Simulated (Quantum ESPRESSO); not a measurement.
# Band energies of AlPO4

```
CELL_PARAMETERS angstrom
      3.52725    -3.53961     0.00000
      3.52725     3.53961     0.00000
      0.00000     0.00000     6.94665
ATOMIC_POSITIONS crystal
  O  0.26409 0.40087 0.30487
  O  0.73591 0.59913 0.80487
  O  0.40087 0.26409 0.69513
  O  0.59913 0.73591 0.19513
  O  0.23677 0.86683 0.42291
  O  0.76323 0.13317 0.92291
  O  0.86683 0.23677 0.57709
  O  0.13317 0.76323 0.07709
  Al 0.19448 0.19448 0.50000
  Al 0.80552 0.80552 0.00000
  P  0.30718 0.69282 0.25000
  P  0.69282 0.30718 0.75000
```

PBEsol (Quantum ESPRESSO, PseudoDojo norm-conserving, 84 Ry, without SOC); path ΓXSRAZΓYX1A1TY,ZT; energies in eV from the valence-band maximum.

| k (1/Å) | point | band 28 | band 29 | band 30 | band 31 | band 32 | band 33 | band 34 | band 35 |
|---|---|---|---|---|---|---|---|---|---|
| 0.00 | Γ | -0.79 | -0.59 | -0.32 | -0.28 | 0.00 | 5.70 | 8.26 | 9.05 |
| 0.44 |  | -0.71 | -0.61 | -0.52 | -0.39 | -0.23 | 6.85 | 8.88 | 8.89 |
| 0.89 | X | -0.80 | -0.53 | -0.46 | -0.44 | -0.40 | 8.31 | 8.52 | 8.84 |
| 1.31 |  | -0.66 | -0.55 | -0.53 | -0.44 | -0.40 | 7.80 | 7.86 | 8.72 |
| 1.51 | S | -0.65 | -0.54 | -0.53 | -0.41 | -0.40 | 7.61 | 7.72 | 8.76 |
| 1.74 |  | -0.73 | -0.69 | -0.63 | -0.25 | -0.25 | 7.76 | 7.82 | 8.71 |
| 1.97 | R | -0.81 | -0.71 | -0.71 | -0.16 | -0.16 | 7.97 | 7.97 | 8.75 |
| 2.18 |  | -0.86 | -0.70 | -0.70 | -0.20 | -0.20 | 8.14 | 8.14 | 8.83 |
| 2.59 | A | -0.84 | -0.57 | -0.57 | -0.39 | -0.39 | 8.80 | 8.80 | 9.34 |
| 2.95 |  | -0.89 | -0.65 | -0.65 | -0.25 | -0.25 | 8.04 | 8.04 | 9.23 |
| 3.30 |  | -0.77 | -0.53 | -0.53 | -0.28 | -0.28 | 7.05 | 7.05 | 9.32 |
| 3.48 | Z | -0.75 | -0.47 | -0.47 | -0.32 | -0.32 | 6.90 | 6.90 | 9.23 |
| 3.71 |  | -0.65 | -0.55 | -0.47 | -0.30 | -0.09 | 6.04 | 7.91 | 8.89 |
| 3.93 | Γ | -0.79 | -0.59 | -0.32 | -0.28 | 0.00 | 5.70 | 8.26 | 9.05 |
| 4.08 |  | -0.78 | -0.61 | -0.34 | -0.30 | -0.03 | 5.84 | 8.27 | 9.10 |
| 4.38 |  | -0.76 | -0.65 | -0.46 | -0.45 | -0.21 | 6.86 | 8.36 | 8.77 |
| 4.67 |  | -0.75 | -0.53 | -0.50 | -0.48 | -0.37 | 8.17 | 8.39 | 8.81 |
| 4.82 | Y | -0.80 | -0.53 | -0.46 | -0.44 | -0.40 | 8.31 | 8.52 | 8.84 |
| 4.82 | X1 | -0.80 | -0.53 | -0.46 | -0.44 | -0.40 | 8.31 | 8.52 | 8.84 |
| 5.12 |  | -0.83 | -0.55 | -0.54 | -0.43 | -0.37 | 8.60 | 8.78 | 9.08 |
| 5.27 | A1 | -0.84 | -0.57 | -0.57 | -0.39 | -0.39 | 8.80 | 8.80 | 9.34 |
| 5.27 | T | -0.84 | -0.57 | -0.57 | -0.39 | -0.39 | 8.80 | 8.80 | 9.34 |
| 5.72 | Y | -0.80 | -0.53 | -0.46 | -0.44 | -0.40 | 8.31 | 8.52 | 8.84 |
| 5.72 | Z | -0.75 | -0.47 | -0.47 | -0.32 | -0.32 | 6.90 | 6.90 | 9.23 |
| 5.87 |  | -0.78 | -0.50 | -0.50 | -0.29 | -0.29 | 6.99 | 6.99 | 9.20 |
| 6.17 |  | -0.89 | -0.63 | -0.63 | -0.23 | -0.23 | 7.65 | 7.65 | 9.10 |
| 6.61 | T | -0.84 | -0.57 | -0.57 | -0.39 | -0.39 | 8.80 | 8.80 | 9.34 |

The PBEsol gap is direct, 5.70 eV at Γ.

Geometry of the Materials Project entry, not relaxed at this level.

Letters of k points follow the standard setting of the lattice, whose axes may be ordered differently from the printed cell.
